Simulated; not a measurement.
Problem. Ca3PN (anti-perovskite, space group No. 221) is relaxed with PBE in a plane-wave PAW code. What lattice parameters of the conventional cell result?

Solution. a = 4.719 Å.

Problem. Is it a metal or does it have a gap at this level?

Solution. A gap of 0.82 eV, direct.

Space group Pm-3m (anti-perovskite). The workflow started from a Materials Project entry (that database holds measured and hypothetical structures alike); the Crystallography Open Database files this formula in space group No. 221, but the cells were not matched. Its standing as an ambient phase is unchecked. The cell was relaxed with PBE under the symmetry of its start; whether a distortion lowers the energy is not shown.

Potentials: the later of the program's two PAW sets.
